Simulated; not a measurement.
**NbSiPt single point**

input.yaml

```yaml
crystal:
  lattice:
    - [6.410112, -0.041499, -0.054417]
    - [-0.024708, 3.83062, 0.008161]
    - [-0.062438, 0.015727, 7.497583]
  atoms:
    - { symbol: Nb, position: [0.031915, 0.225857, 0.147649] }
    - { symbol: Nb, position: [0.453568, 0.728158, 0.675582] }
    - { symbol: Nb, position: [0.509777, 0.254984, 0.327735] }
    - { symbol: Nb, position: [0.970208, 0.738285, 0.824551] }
    - { symbol: Pt, position: [0.127884, 0.254884, 0.553512] }
    - { symbol: Pt, position: [0.346113, 0.750915, 0.072338] }
    - { symbol: Si, position: [0.642749, 0.230621, 0.935292] }
    - { symbol: Pt, position: [0.845086, 0.720685, 0.435604] }
    - { symbol: Si, position: [0.731977, 0.228847, 0.640908] }
    - { symbol: Si, position: [0.732993, 0.71546, 0.139393] }
    - { symbol: Si, position: [0.264224, 0.22734, 0.89648] }
    - { symbol: Pt, position: [0.235202, 0.737134, 0.389435] }
kpoints:
  mp_grid: { grid: [3, 5, 3], shift: [0.0, 0.5, 0.0] }
magnetization:
  spin_polarized: false
scf:
  occupations: { method: fermi_dirac }
  lower_state_search: "off"
  max_iter: 200
hamiltonian:
  pseudopotentials: { kind: paw }
  xc: { exchange: r2scan, correlation: pbe }
basis:
  ecutwfc: 500
  fft_grid_basis: typed
output:
  forces: true
  stress: true
  eigenvalues: true
  bader: true
  populations: true
  elf: true
  write_potential: true
  volumetric_format: npy
  dos:
    e_range: [-12, 8]
    de: 0.05
    projected: { site_lists: { Nb: [Nb], Pt: [Pt], Si: [Si] } }
checkpoint:
  read: saved_state
```

The saved state is an earlier solution for the same cell, perhaps on another mesh. 

Parts of the output:

```
SCF iter   1: F=-70951.7648 eV  Δρ=1.68e-3  dr2=9.74e-3  dr2_τ=4.09e-3
SCF iter   2: F=-70951.7731 eV  Δρ=8.37e-4  dr2=1.21e-3  dr2_τ=4.08e-4
SCF iter   3: F=-70951.7736 eV  Δρ=3.64e-4  dr2=5.39e-4  dr2_τ=5.59e-5
SCF iter   4: F=-70951.7740 eV  Δρ=1.06e-4  dr2=2.75e-5  dr2_τ=5.84e-6
SCF iter   5: F=-70951.7743 eV  Δρ=5.16e-5  dr2=4.99e-6  dr2_τ=1.22e-6
SCF iter   6: F=-70951.7743 eV  Δρ=1.40e-5  dr2=6.03e-7  dr2_τ=7.35e-8
SCF iter   7: F=-70951.7743 eV  Δρ=7.61e-6  dr2=2.46e-7  dr2_τ=3.03e-8
SCF iter   8: F=-70951.7743 eV  Δρ=3.24e-6  dr2=2.53e-8  dr2_τ=3.95e-9
Free energy (F): -70951.7743 eV
Harris-Foulkes:  -70951.7743 eV  (|F-HF|=4.66e-10)
Internal energy: -70951.5521 eV  (E = F + TS)
E sigma→0 (E₀):  -70951.6632 eV
Entropy (-TS):   -0.2222 eV (-18.516 meV/atom)
Fermi energy:    18.7302 eV
--- Forces (eV/Å), atoms counted from 1 ---
  atom   1  Nb    -1.9022     0.1382     2.2744
  atom   2  Nb     0.5455    -0.0291     1.7723
  atom   3  Nb     0.6242    -0.8304     0.1517
  atom   4  Nb    -1.4370    -0.2448     0.9250
  atom   5  Pt    -1.8879    -2.5376     5.8041
  atom   6  Pt     1.4196    -0.5971    -1.9863
  atom   7  Si     1.0010    -0.2235     0.4891
  atom   8  Pt    -2.3592     0.6484     0.5190
  atom   9  Si     1.6795    -0.0190    -1.7759
  atom  10  Si     0.1620     0.5297    -0.9086
  atom  11  Si    -0.1150     1.0291    -2.8461
  atom  12  Pt     2.2693     2.1361    -4.4186
--- Stress (GPa, compression-positive) ---
        2.1307       1.1829      -6.6311
        1.1829       9.6081      -2.9574
       -6.6311      -2.9574       7.4419
  P = ⅓ Tr σ = 6.3936 GPa (63.936 kbar)
--- Bader charges: 12 sites ---
  site symbol  charge [e]  shift [e]
     0     Nb      1.2086     0.0002
     1     Nb      1.2798     0.0009
     2     Nb      1.4095     0.0006
     3     Nb      1.1830     0.0001
     4     Pt     -0.7698     0.0000
     5     Pt     -1.4366     0.0126
     6     Si     -0.2130     0.0046
     7     Pt     -1.1865     0.0117
     8     Si     -0.4439     0.0033
     9     Si     -0.1318     0.0120
    10     Si     -0.0030     0.0125
    11     Pt     -0.8963     0.0007
```

Origin: a cell with a point defect, so it need not be a known compound. Caveats: the k mesh is coarse if the cell is a metal; atoms or cell far from equilibrium.

Run time: the run behind this (12 atoms in its input) needed 5.3 min of wall time on one thread (processor not recorded). The program was a development build.
